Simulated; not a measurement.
A: In₂Si₂O₇ (space group C2/m), a = 6.632 Å, b = 8.650 Å, c = 4.725 Å, α = 90.00°, β = 102.67°, γ = 90.00°
B: InSb (space group Cmcm), a = 6.0093 Å, b = 6.2454 Å, c = 17.3088 Å, α = β = γ = 90.00°
C: TiO2 (anatase), a = b = 3.7697 Å, c = 9.5521 Å, α = β = γ = 90.00°
D: In$_{2}$Ge$_{2}$O$_{7}$ (space group C2/m), a = 6.6545 Å, b = 8.8677 Å, c = 4.9604 Å, α = γ = 90.00°, β = 102.09°

Scan: energy against volume (even scaling of the relaxed cell, symmetry kept). All come from one method, each on a k mesh of its own. All were relaxed with their symmetry unable to fall. Spin-orbit coupling is left out. The relaxation of TiO2 began in C2/c and ended in this group. This structure of InSb comes from the Materials Project and wasn't matched to a measured cell, so whether it has been observed is unchecked; the measured ambient cells at hand have space group No. 216. TiO2 is run without spin polarisation.

Task: Put the candidates in order of bulk modulus at fixed cell shape (fitted), lowest first, for PBEsol (plane waves to 420 eV, PAW, scalar-relativistic).

Result: B (48.5 GPa), D (140 GPa), A (163 GPa), C (202 GPa)

(A scan under strain: stresses follow from slopes of the energy per volume, elastic moduli from its curvatures.)
